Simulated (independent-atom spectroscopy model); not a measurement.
## Simulated characterisation of La₂Co₂Se₂O₃

Density 6.59 g/cm³ (from a cell in the Crystallography Open Database); formula mass 602 g/mol; mass fractions La 46.2 %, Co 19.6 %, Se 26.2 %, O 8.0 %.

**Photon attenuation.** Computed as the mass-weighted sum of elemental attenuation coefficients from the Elam tables.

```
hν (keV)  μ/ρ (cm²/g)  half-value layer (mm)  photo (%)  coherent (%)  incoherent (%)
    5.93        367.9                0.00286       99.1           0.9             0.0
      15        70.49                 0.0149       98.0           1.9             0.1
   17.48        46.85                 0.0225       97.4           2.4             0.2
      30        10.84                 0.0971       93.9           5.0             1.0
   59.54        5.129                  0.205       94.0           3.6             2.3
     181       0.3388                   3.10       61.3           7.8            30.9
     200       0.2803                   3.75       55.8           7.9            36.3
     277       0.1670                   6.30       37.5           7.1            55.3
     356       0.1238                   8.49       25.5           6.0            68.5
     511      0.08997                   11.7       13.8           4.1            82.1
```

**Photoelectron survey.** Simulated without chemical shifts from Dirac-Slater cross sections, dipole angular factors and TPP-2M paths; analyser transmission is flat. The TPP-2M gap parameter is set to 0, which shortens the paths if the solid is an insulator. Listed are full shells bound by more than 14 eV, with kinetic energy above 150 eV and area above 1 % of the strongest (a doublet is listed only if both partners pass the cuts on binding and kinetic energy, and then whole if its stronger partner passes 1 %); Auger lines and the 2s levels of N, O and F are left out, and shallow levels are bands in real solids.

Conditions: photon energy 1253.6 eV, 90° between source and analyser.

```tsv
binding energy (eV)	assignment	relative intensity
16.8	La 5p3/2	3.7
19.3	La 5p1/2	1.8
34.3	La 5s	1.9
54.6	Se 3d5/2	12.3
55.5	Se 3d3/2	8.4
58.9	Co 3p3/2	10.8
59.9	Co 3p1/2	5.5
101.0	Co 3s	6.7
102.5	La 4d5/2	30.0
105.3	La 4d3/2	20.7
160.7	Se 3p3/2	23.0
166.5	Se 3p1/2	11.8
196.0	La 4p3/2	20.2
205.8	La 4p1/2	9.5
229.6	Se 3s	10.5
274.7	La 4s	8.2
532.0	O 1s	28.9
778.1	Co 2p3/2	54.2
793.2	Co 2p1/2	27.2
836.0	La 3d5/2	100.0
853.0	La 3d3/2	66.2
925.1	Co 2s	15.9
```

**Electron-excited X-ray lines.** Calculated thin-foil intensities (RBEB ionisation, xraylib yields and rates) for an ideal detector. Only a fixed set of main lines is modelled (Kα, Kβ; from Sc Lℓ, Lη, Lα, Lβ1-4,6,15, Lγ1-3; from Gd Mα and Mβ, which are rough), and Siegbahn partners within 80 eV are merged at their weighted mean. Lines under 0.5 % are left out.

Conditions: 120 keV beam, spectrum up to 40 keV.

```
energy (keV)  assignment  relative intensity
       0.525     O Kα1,2                77.6
       0.678       Co Lℓ                 7.3
       0.693       Co Lη                 1.9
       0.776    Co Lα1,2                83.0
       0.791      Co Lβ1                23.7
       0.866    Co Lβ3,4                 4.6
       1.204       Se Lℓ                 4.5
       1.245       Se Lη                 1.7
       1.379    Se Lα1,2               100.0
       1.419      Se Lβ1                42.7
       1.490    Se Lβ3,4                 5.9
       4.121       La Lℓ                 3.4
       4.529       La Lη                 1.1
       4.649    La Lα1,2                87.2
       5.042      La Lβ1                38.5
       5.062      La Lβ4                 5.9
       5.143      La Lβ3                 9.0
       5.212      La Lβ6                0.77
       5.384   La Lβ2,15                14.2
       5.792      La Lγ1                 6.4
       6.069    La Lγ2,3                 3.5
       6.925    Co Kα1,2                91.5
       7.649    Co Kβ1,3                12.4
      11.208    Se Kα1,2                66.9
      12.494    Se Kβ1,3                10.0
      12.652      Se Kβ2                0.55
      33.034      La Kα2                 4.3
      33.442      La Kα1                 7.9
      37.720      La Kβ3                0.80
      37.801      La Kβ1                 1.5
      38.728      La Kβ2                0.51
```
